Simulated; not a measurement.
## Sb₂Se₃ — 123Sb NMR of the central transition

Cell: a COD entry, ions relaxed with PBE at fixed cell.

Space group Pnma (No. 62); a = 11.7700, b = 3.9620, c = 11.6200 Å.

```csv
site,Wyckoff,site symmetry,x,y,z
Sb1,4c,.m.,0.0256,0.2500,0.3284
Sb5,4c,.m.,0.1488,0.7500,0.0391
Se9,4c,.m.,0.0554,0.2500,0.8689
Se13,4c,.m.,0.1289,0.7500,0.4475
Se17,4c,.m.,0.2152,0.2500,0.1958
```

One atom of each set is listed.

The numbers come from a DFT calculation (PBE, plane waves and PAW, scalar-relativistic, 420 eV cutoff, Γ-centred 3×7×3 k-points, Fermi–Dirac smearing 0.02 eV).

123Sb has I = 7/2 and Q = -692.0 mb (Pyykkö 2018); at 14.1 T its Larmor frequency is ν₀ = 78.3 MHz (from the bare nuclear moment; shielding lowers the observed one by a per cent or two). Only the quadrupole interaction is simulated: positions count from each site's isotropic chemical shift, and shift anisotropy, dipolar and J coupling are left out.

Task: Simulate the second-order pattern (static powder, Gaussian broadening 400 kHz) of site Sb1 (3 Se at 2.71 Å; also 3 Se at 3.18 Å).

Result: The calculation gives C_Q = 174 MHz and η = 0.50, so ν_Q = 12.5 MHz and the centre of gravity lies at -13703 ppm (-1073 kHz).

(offset (kHz), height): (-5407.0, 0), (-5136.2, 6), (-4865.4, 28), (-4594.6, 41), (-4323.9, 44), (-4053.1, 46), (-3782.3, 48), (-3511.6, 51), (-3240.8, 53), (-2970.0, 57), (-2699.3, 61), (-2428.5, 67), (-2157.7, 75), (-1886.9, 91), (-1616.2, 100), (-1345.4, 87), (-1074.6, 77), (-803.9, 73), (-533.1, 71), (-262.3, 70), (8.4, 69), (279.2, 63), (550.0, 63), (820.8, 75), (1091.5, 97), (1362.3, 85), (1633.1, 55), (1903.8, 45), (2174.6, 39), (2445.4, 25), (2716.1, 6), (2986.9, 0)

At Sb1 V_zz stands upright on the plane through its three neighbours (within 11°).

With ν_Q/ν₀ up to 0.21, terms beyond second order are no longer negligible.

Without spin–orbit coupling (the program notes it for Sb) the gradients can shift by some per cent, and by up to a factor of two, as the program warns. With these PAW files V_zz is typically within 2 to 3 % of all-electron values, but misses above 10 % occur on Sb.

The relaxation (5 steps) took 2.8 min of wall time (5.6 min of CPU time) and 2.2 GiB at its peak, on 2 threads of Intel Xeon Platinum 8488C (Sapphire Rapids) (x86_64; 8 cores open to the job, memory cap 5.0 GiB, no GPU), a shared host with a load of 0.2 a core.
